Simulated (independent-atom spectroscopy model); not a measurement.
ZrSnTe: calculated X-ray and electron spectroscopy data

Density 7.6 g/cm³ (from a DFT-relaxed cell); formula mass 338 g/mol; mass fractions Zr 27.0 %, Sn 35.2 %, Te 37.8 %.

**Electron-excited X-ray lines.** Line intensities are computed for a thin foil, without absorption or detector efficiency. Only a fixed set of main lines is modelled (Kα, Kβ; from Sc Lℓ, Lη, Lα, Lβ1-4,6,15, Lγ1-3; from Gd Mα and Mβ, which are rough), and Siegbahn partners within 80 eV are merged at their weighted mean. Lines under 0.5 % are left out.

Conditions: 200 keV beam, spectrum up to 40 keV.

```csv
energy (keV),assignment,relative intensity
1.792,Zr Lℓ,3.9
1.876,Zr Lη,1.4
2.042,"Zr Lα1,2",100.0
2.124,Zr Lβ1,41.3
2.171,Zr Lβ6,0.63
2.196,"Zr Lβ3,4",6.6
2.219,"Zr Lβ2,15",1.2
2.304,Zr Lγ1,0.51
2.503,"Zr Lγ2,3",0.96
3.045,Sn Lℓ,3.5
3.272,Sn Lη,1.1
3.335,Te Lℓ,3.3
3.443,"Sn Lα1,2",92.6
3.606,Te Lη,1.1
3.663,Sn Lβ1,39.2
3.734,"Sn Lβ3,4",16.4
3.768,"Te Lα1,2",87.0
3.792,Sn Lβ6,0.70
3.905,"Sn Lβ2,15",11.0
4.029,Te Lβ1,39.2
4.101,"Te Lβ3,4",16.1
4.132,Sn Lγ1,4.7
4.173,Te Lβ6,0.69
4.302,"Te Lβ2,15",11.6
4.376,"Sn Lγ2,3",3.2
4.572,Te Lγ1,5.3
4.829,"Te Lγ2,3",3.4
15.691,Zr Kα2,17.6
15.775,Zr Kα1,33.7
17.662,"Zr Kβ1,3",8.4
17.969,Zr Kβ2,1.2
25.044,Sn Kα2,9.4
25.271,Sn Kα1,17.6
27.202,Te Kα2,8.2
27.472,Te Kα1,15.3
28.471,"Sn Kβ1,3",4.9
29.112,Sn Kβ2,0.93
30.978,"Te Kβ1,3",4.4
31.704,Te Kβ2,0.87
```

**Photoelectron survey.** Simulated survey. Each area is atoms × Dirac-Hartree-Slater cross section × dipole angular factor (unpolarised light) × TPP-2M mean free path, with flat transmission and tabulated elemental binding energies, so there are no chemical shifts. The TPP-2M gap parameter is set to 0, which shortens the paths if the solid is an insulator. At this photon energy non-dipole terms are ignored and TPP-2M is extrapolated. Listed are full shells bound by more than 14 eV, with kinetic energy above 150 eV and area above 1 % of the strongest (a doublet is listed only if both partners pass the cuts on binding and kinetic energy, and then whole if its stronger partner passes 1 %); Auger lines and the 2s levels of N, O and F are left out, and shallow levels are bands in real solids.

Conditions: photon energy 9251.7 eV, 60° between source and analyser.

Peaks as binding energy (eV) (assignment, relative intensity): 27.1 (Zr 4p3/2, 1.0), 28.5 (Zr 4p1/2, 0.58), 50.6 (Zr 4s, 1.6), 83.6 (Sn 4p, 6.3), 103.3 (Te 4p, 7.9), 137.1 (Sn 4s, 3.9), 169.4 (Te 4s, 4.5), 329.8 (Zr 3p3/2, 7.4), 343.5 (Zr 3p1/2, 4.2), 430.3 (Zr 3s, 9.3), 484.9 (Sn 3d5/2, 4.7), 493.2 (Sn 3d3/2, 3.4), 573.0 (Te 3d5/2, 6.1), 583.4 (Te 3d3/2, 4.5), 714.6 (Sn 3p3/2, 21.1), 756.5 (Sn 3p1/2, 12.1), 820.8 (Te 3p3/2, 24.8), 870.8 (Te 3p1/2, 14.3), 884.7 (Sn 3s, 17.7), 1006.0 (Te 3s, 19.6), 2223.0 (Zr 2p3/2, 40.8), 2307.0 (Zr 2p1/2, 22.9), 2532.0 (Zr 2s, 42.6), 3929.0 (Sn 2p3/2, 90.2), 4156.0 (Sn 2p1/2, 50.8), 4341.0 (Te 2p3/2, 100.0), 4465.0 (Sn 2s, 55.3), 4612.0 (Te 2p1/2, 56.0), 4939.0 (Te 2s, 55.3).

**X-ray optical constants.** Calculated from Henke scattering factors for independent atoms, n = 1 − δ + iβ; rough below about 100 eV and near edges. The attenuation length counts photoabsorption alone, and no critical angle is given where β exceeds 0.3 δ.

```tsv
hν (eV)	δ	β	attenuation length (μm)	critical angle (°)
277	5.059e-03	3.559e-03	0.100	–
524.9	1.223e-03	1.541e-03	0.122	–
974	1.070e-03	6.078e-04	0.167	–
1390	5.904e-04	1.886e-04	0.376	–
1486.7	5.192e-04	1.511e-04	0.439	1.85
1900	3.171e-04	6.648e-05	0.781	1.44
7940	2.103e-05	2.209e-06	5.63	0.372
8047.8	2.048e-05	2.102e-06	5.83	0.367
22162.9	2.655e-06	9.096e-08	48.9	0.132
```

The total electron density is 1.93 per Å³.

**Electron mean free paths.** Computed with TPP-2M (inelastic) and free-atom Dirac partial waves (elastic, transport); the effective attenuation length for overlayers is L = λ(1 − 0.738 ω) with albedo ω = λ/(λ + λ_tr). The TPP-2M gap parameter is set to 0, which shortens the paths if the solid is an insulator. Both formulas are extrapolated above 2 keV.

TPP-2M valence count per formula unit: 14; free-electron plasmon energy 16.2 eV.

| energy (eV) | inelastic λ (nm) | elastic (nm) | transport (nm) | albedo | attenuation length (nm) |
| --- | --- | --- | --- | --- | --- |
| 200 | 0.725 | 0.420 | 1.29 | 0.359 | 0.533 |
| 500 | 1.28 | 0.619 | 2.29 | 0.359 | 0.944 |
| 1000 | 2.12 | 0.876 | 4.62 | 0.315 | 1.63 |
| 1200 | 2.44 | 0.964 | 5.74 | 0.298 | 1.90 |
| 2000 | 3.63 | 1.27 | 10.8 | 0.251 | 2.96 |
| 4250 | 6.68 | 1.95 | 30.6 | 0.179 | 5.79 |
| 4610 | 7.14 | 2.05 | 34.3 | 0.172 | 6.23 |
| 8000 | 11.3 | 2.89 | 77.7 | 0.127 | 10.2 |
